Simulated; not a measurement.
Relaxed-ion elastic tensor of TiRh (L1₀ or tetragonal B2, space group No. 123) in GPa (Voigt order), PBE in a plane-wave PAW code; density 8.35 g/cm³, 14.98 Å³ per atom.

```
 267   132   165   0.0   0.0   0.0
 132   267   165   0.0   0.0   0.0
 165   165   253   0.0   0.0   0.0
 0.0   0.0   0.0  55.1   0.0   0.0
 0.0   0.0   0.0   0.0  55.1   0.0
 0.0   0.0   0.0   0.0   0.0  47.3
```

### Question
Is the crystal mechanically stable?

### Answer
Yes: the smallest eigenvalue of C is 47.3 GPa.

### Question
Work out the Voigt, Reuss and Hill averages.

### Answer
K_V = 190, K_R = 190, K_H = 190; G_V = 53.2, G_R = 51.7, G_H = 52.5 GPa.

### Question
Give Young's modulus, Poisson's ratio, Pugh's ratio and the universal anisotropy index.

### Answer
E = 9KG/(3K + G) = 144 GPa; ν = 0.37; K/G = 3.62 (ductile by the Pugh limit of 1.75); A_U = 5G_V/G_R + K_V/K_R − 6 = 0.14.

### Question
Estimate the sound speeds and the Debye temperature.

### Answer
v_l = √((K + 4G/3)/ρ) = 5580 m/s, v_t = √(G/ρ) = 2510 m/s, mean 2830 m/s; Θ = (h/k)(3n/4πV)^(1/3) v_m = 341 K.

### Question
Solve the Christoffel equation for the three sound speeds along x, y, z.

### Answer
Eigenvalues of C_ijkl n_j n_l equal ρv². In km/s, slowest first: x 2.38, 2.57, 5.65; y 2.38, 2.57, 5.65; z 2.57, 2.57, 5.51.

### Question
How much does each axis shrink under pressure?

### Answer
Linear compressibilities β_i = Σ_j S_ij (j = 1 to 3): x 1.9, y 1.9, z 1.5 per TPa.

Space group P4/mmm (L1₀ or tetragonal B2). The first step of the workflow began from a Materials Project structure, measured or hypothetical; the Crystallography Open Database files this formula in space group No. 123, but the cells were not matched. Whether it is the stable phase at ambient conditions was not checked. The cell was relaxed with PBE under the symmetry of its start; of distortions, only those at the zone centre were tested. The run is not spin-polarised. As this level gives no gap, shear constants depend on the k-mesh and smearing (Fermi–Dirac, 0.1 eV here).

Potentials: the later of the program's two PAW sets.
